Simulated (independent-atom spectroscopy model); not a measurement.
# X-ray reflectivity of In / TiN / MoS₂ / Si

Model calculation of the specular X-ray reflectivity by Parratt recursion with Névot-Croce roughness and Henke factors; no beam divergence or background; θ is the grazing angle of incidence, not 2θ. Photon energy 8047.8 eV; layers from the top.

| layer | density (g/cm³) | thickness (nm) | roughness of its top (nm) |
| --- | --- | --- | --- |
| In | 6.57 | 3.65 | 0.66 |
| TiN | 5.02 | 4.08 | 0.35 |
| MoS₂ | 4.53 | 3.58 | 0.44 |
| Si | 2.33 | substrate | 0.99 |

(θ (°), log₁₀ R): (0.100, -0.03), (0.150, -0.04), (0.200, -0.07), (0.250, -0.16), (0.300, -0.31), (0.350, -0.57), (0.400, -0.95), (0.450, -1.44), (0.500, -1.83), (0.550, -1.93), (0.600, -1.96), (0.650, -2.06), (0.700, -2.25), (0.750, -2.51), (0.800, -2.77), (0.850, -2.94), (0.900, -3.00), (0.950, -3.05), (1.000, -3.15), (1.050, -3.34), (1.100, -3.62), (1.150, -4.01), (1.200, -4.43), (1.250, -4.53), (1.300, -4.40), (1.350, -4.32), (1.400, -4.34), (1.450, -4.43), (1.500, -4.56), (1.550, -4.71), (1.600, -4.82), (1.650, -4.89), (1.700, -4.94), (1.750, -4.99), (1.800, -5.04), (1.850, -5.09), (1.900, -5.16), (1.950, -5.22), (2.000, -5.31), (2.050, -5.42), (2.100, -5.56), (2.150, -5.75), (2.200, -5.99), (2.250, -6.30), (2.300, -6.72), (2.350, -7.33), (2.400, -8.36), (2.450, -8.05), (2.500, -7.59), (2.550, -7.43)

The reflectivity stays below one half from 0.3° on. Away from its ends the grid shows 2 minima deeper than 0.02 in log₁₀ R, and log₁₀ R is -7.4 at 2.55°.
